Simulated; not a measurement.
CaTiO3 in space group Pnma (No. 62; Ca on 4c, Ti on 4b, O on 4c, O on 8d) at seven volumes, plane-wave PAW PBEsol, shape and atoms relaxed at each. One row is withheld.

```tsv
V (Å³/atom)	P (GPa)	gap on the k-mesh (eV)
10.023	21.42	2.56
10.353	13.13	2.52
10.684	6.05	2.47
11.014	0.00	2.43
11.345	-5.17	2.38
11.675	-9.57	2.33
12.005	?	?
```

Fit the shown pressures and predict the withheld one.

Third-order Birch–Murnaghan: P = (3/2)B₀(x^(7/2) − x^(5/2))[1 + (3/4)(B′ − 4)(x − 1)] with x = (V₀/V)^(2/3). Least squares on the six rows gives V₀ = 11.014 Å³/atom, B₀ = 185.9 GPa, B′ = 4.23. At V = 12.005, x = 0.9442 and P = -13.35 GPa. The run itself gave -13.32 GPa.

Do the same for the gap.

A parabola in y = ln(V/V₀) gives E_g = 2.43 + (-1.6)y + (-2)y² eV; at y = 0.0862 that is 2.28 eV. The run gave 2.25 eV.

The first step of the workflow began from a Materials Project structure, measured or hypothetical; the Crystallography Open Database files this formula in space group No. 62, but the cells were not matched. Its standing as an ambient phase is unchecked. The PBEsol relaxation kept the symmetry of its start; its stability against distortions is not shown here. The run is not spin-polarised.

Potentials: the earlier of the program's two PAW sets. The files were generated under PBE; for other functionals the program regenerates the frozen cores, and for LDA and PBEsol the local potential too.
